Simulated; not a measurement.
**VClO: a workflow**

The computed numbers are results of PBE+U (U_eff = 3.2 eV on V 3d), scalar-relativistic (collinear spin) in a plane-wave PAW code at 420 eV, 6×6×2 k-mesh, Gaussian smearing of 0.05 eV. The datasets are the program's generated set soft_2.

The chain of runs began from a cell as deposited in COD, expanded in volume. The relaxation kept the space group but changed the cell's proportions, one axis by 9 % at equal volume, so the results may not describe the measured structure. The database's entry of this formula in the relaxed cell's space group, Pmmn, has axes of 3.300 × 3.780 × 7.910 Å and 16.45 Å³/atom (1975), the relaxed one 3.372 × 3.809 × 9.183 Å and 19.66.

The first cell:

```
CELL_PARAMETERS angstrom
3.31096 0.00000 0.00000
0.00000 3.79256 0.00000
0.00000 0.00000 7.93628
ATOMIC_POSITIONS crystal
V 0.00000 0.50000 0.11480
V 0.50000 0.00000 0.88520
Cl 0.50000 0.50000 0.32790
Cl 0.00000 0.00000 0.67210
O 0.50000 0.50000 0.95420
O 0.00000 0.00000 0.04580
```

Moments typed, the run going on from the state of an earlier one (μB, in the order of the atoms): 2.0, 2.0, 0.0, 0.0, 0.0, 0.0.

The runs in order:

```tsv
run	level	k-mesh	kind	V (Å³/atom)	P (GPa)	E − E(final) (meV/atom)	gap on the mesh (eV)	largest moment (μB)
1	PBE+U	6×6×4	fixed cell	16.61	4.6	–	1.67	1.54
2	PBE+U	6×6×4	shape and atoms relaxed, volume fixed	16.61	2.4	–	1.68	1.55
3	PBE+U	6×6×4	shape and atoms relaxed, volume fixed	16.87	1.9	–	1.69	1.55
4	PBE+U	6×6×4	shape and atoms relaxed, volume fixed	18.03	0.4	–	1.74	1.56
5	PBE+U	6×6×4	shape and atoms relaxed, volume fixed	18.39	0.3	–	1.74	1.56
6	PBE+U	6×6×4	shape and atoms relaxed, volume fixed	19.76	-0.1	–	1.77	1.57
7	PBE+U	6×6×2	shape and atoms relaxed, volume fixed	19.76	-0.1	0.0	1.76	1.56
8	PBE+U	6×6×2	shape and atoms relaxed, volume fixed	19.68	0.0	0.0	1.75	1.56
9	PBE+U	6×6×2	shape and atoms relaxed, volume fixed	19.62	0.1	0.0	1.75	1.56
10	PBE+U	6×6×2	shape and atoms relaxed, volume fixed	19.66	0.0	0.0	1.75	1.56
```

At this volume the pressure is -0.05 GPa.

The final structure (symmetry read at 0.01 Å). The structure is orthorhombic, space group Pmmn (No. 59). The conventional cell has a = 3.372 Å, b = 3.809 Å, c = 9.183 Å, α = 90.00°, β = 90.00°, γ = 90.00°. V (site symmetry mm2) is surrounded by 4 O at 1.99 to 2.11 Å. Around Cl (site symmetry mm2) lie 2 V at 2.41 Å. O (site symmetry mm2) has 4 V at 1.99 to 2.11 Å as nearest neighbours. (Shells end 15 % past the nearest neighbour.)

```tsv
atom	site	symmetry	x	y	z
V	2b	mm2	0.0000	0.5000	0.1018
Cl	2a	mm2	0.5000	0.5000	0.2888
O	2a	mm2	0.5000	0.5000	0.9628
```

Of 4 converged starts of the open shells, 4 reached the lowest state found. Among 4 magnetic starts the lowest energy, to 0.5 meV/atom, came from: ferromagnetic; small parallel starting moments. The next state (antiferromagnetic in the cell, signs +-) lies 3.4 meV/atom higher. At the final geometry the gap, band path included, is 1.75 eV and the site spin moments are V 1.56 μB. The runs in the table took roughly 30 core-minutes.

**Why it comes out so.**

Within 0.6 eV of the edges the projected states are 57 % V 3d at the top of the valence band and 91 % V 3d at the bottom of the conduction band. The 3d shell leads at both edges but is strongly mixed, between the Mott–Hubbard and the charge-transfer pattern.

Bader charges against formal ones: V +1.88 (+3), Cl −0.62 (−1), O −1.25 (−2). The cations give up 63 % of the formal charge; Bader charges stay under formal ones because the anions' density reaches into the cations' basins, the more so the higher the formal charge and the softer the anion.

Open d and f shells can converge to several self-consistent states; this is the one that the run reached. Site moments are of spin, integrated over atomic spheres. The structure is built of weakly bound layers, and this functional has no dispersion term, so their spacing and all that hangs on it (volume, the soft elastic constants, low modes, dielectric constants) are poorly given.
